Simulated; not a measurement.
One crystal and one scan (frozen-phonon scan) at two levels, PBEsol (plane waves to 420 eV, PAW, scalar-relativistic) and PBE (plane waves to 420 eV, PAW, scalar-relativistic), each from its own relaxed cell and on its own mesh. The cell shown is that of PBEsol.

hypothetical ZrPbO₃ (space group R3c)

```yaml
crystal:
  lattice:
    - [2.92144, 1.68669, 4.80943]
    - [-2.92144, 1.68669, 4.80943]
    - [0.00000, -3.37338, 4.80943]
  atoms:
    - { symbol: Pb, position: [0.71491, 0.71491, 0.71491] }
    - { symbol: Pb, position: [0.21491, 0.21491, 0.21491] }
    - { symbol: Zr, position: [0.98503, 0.98503, 0.98503] }
    - { symbol: Zr, position: [0.48503, 0.48503, 0.48503] }
    - { symbol: O, position: [0.79266, 0.26501, 0.69211] }
    - { symbol: O, position: [0.26501, 0.69211, 0.79266] }
    - { symbol: O, position: [0.69211, 0.79266, 0.26501] }
    - { symbol: O, position: [0.29266, 0.19211, 0.76501] }
    - { symbol: O, position: [0.19211, 0.76501, 0.29266] }
    - { symbol: O, position: [0.76501, 0.29266, 0.19211] }
```

The atoms are displaced by Q × the pattern below (from a DFPT mode at Γ, largest move 1; Q in Å), at fixed cell. The pattern is that of PBEsol; the PBE scan follows PBE's own mode, in which Pb moves by 0.261 and Zr by -0.334 along z, so energies at equal Q aren't comparable between the two.

| atom | x | y | z |
|---|---|---|---|
| Pb1 | 0.000 | 0.000 | 0.372 |
| Pb2 | 0.000 | 0.000 | 0.372 |
| Zr3 | 0.000 | 0.000 | -0.470 |
| Zr4 | 0.000 | 0.000 | -0.470 |
| O5 | 0.447 | 0.539 | -0.714 |
| O6 | 0.244 | -0.656 | -0.714 |
| O7 | -0.690 | 0.117 | -0.714 |
| O8 | 0.690 | 0.117 | -0.714 |
| O9 | -0.244 | -0.656 | -0.714 |
| O10 | -0.447 | 0.539 | -0.714 |

Spin-orbit coupling is left out, though Pb is heavy. ZrPbO3 is run without spin polarisation. ZrPbO3 was placed on the given prototype; in this space group it isn't among the measured cells at hand, so it is a hypothetical phase, unless it forms under other conditions; the measured ambient cells at hand have space group No. 55. ZrPbO3 was relaxed with its symmetry unable to fall. Percentages come from the unrounded values. Both scans cover Q from -0.100 to 0.100 Å.

Results of PBEsol:

* **Lattice constant a (Å)**: 5.843
* **Lattice constant c (Å)**: 14.43
* **Relaxed volume (Å³/atom)**: 14.22
* **Energy at Q = 0.100 Å (meV/cell)**: 34.0
* **Harmonic wavenumber from the curvature (finite differences) (cm⁻¹ (negative: imaginary))**: 100
* **Space group of the distorted cell**: R3c (No. 161), as undistorted: a fully symmetric mode
* **Symmetry of the curve**: not even: the negative side lies higher at ±0.100 Å
* **Shape of the curve**: a single well with its minimum at or next to zero displacement

Question: Estimate the PBE values of the lattice constants, the relaxed volume and the harmonic wavenumber.

Answer: 
| quantity | PBE | PBEsol − PBE |
|---|---|---|
| Lattice constant a (Å) | 5.912 | -0.069 (-1.2 %) |
| Lattice constant c (Å) | 14.70 | -0.27 (-1.8 %) |
| Relaxed volume (Å³/atom) | 14.83 | -0.61 (-4.1 %) |
| Harmonic wavenumber from the curvature (finite differences) (cm⁻¹ (negative: imaginary)) | 89 | +11 (+12 %) |

PBEsol gives the higher value for: harmonic wavenumber from the curvature. PBEsol gives the lower value for: lattice constant a; lattice constant c; relaxed volume. Both give the same space group of the distorted cell: R3c (No. 161), as undistorted: a fully symmetric mode.

(For displaced atoms, the force is minus the slope of the energy, and its curvature is a force constant, which sets phonon frequencies.)
